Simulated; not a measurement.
SrGaSi: strain energy, fitted

SrGaSi, P-6m2, a = 4.165 Å, c = 4.627 Å. The structure is a Materials Project entry; whether it is the stable form wasn't checked. The program: PBEsol, PAW, 420 eV, Γ-centred 12×12×10 mesh on 3 atoms, Gaussian smearing 0.10 eV; no spin polarisation. Series: shear of c along a, cell held, atoms relaxed; x is the strain in per cent (engineering shear). y is the free energy over the unstrained cell, V0 = 23.169 Å³/atom. Symmetry makes y even in x.

| x (%) | y (meV/atom) |
| --- | --- |
| 0.0 | 0.00 |
| 2.0 | 1.24 |
| 4.0 | ? |
| 6.0 | 11.16 |
| 8.0 | 19.83 |
| 12.0 | 44.57 |

Q: Fit y = c2 x² + c4 x⁴ to the other rows, turn c2 into a modulus, and predict the missing energy.

A: Least squares on the rows shown. y = 0.31013 x² − 4.2613×10⁻⁶ x⁴. In eV per unit strain² c2 is 3.101; this is the shear stiffness (E = ½ C V0 γ²): 2 × 3.101 × 160.2 / (23.169) = 43 GPa. At x = 4.0 the fit asked for gives 4.96 meV/atom. The run gave 4.96 meV/atom, the same to the digits shown.

Wall-clock times with 3 atoms in the input, where recorded: PBEsol single point, 15 s; PBEsol relaxation (5 runs), 94 s to 2.2 min each. They ran on one thread (processor not recorded). This isn't a like-for-like benchmark. The program was a development build.
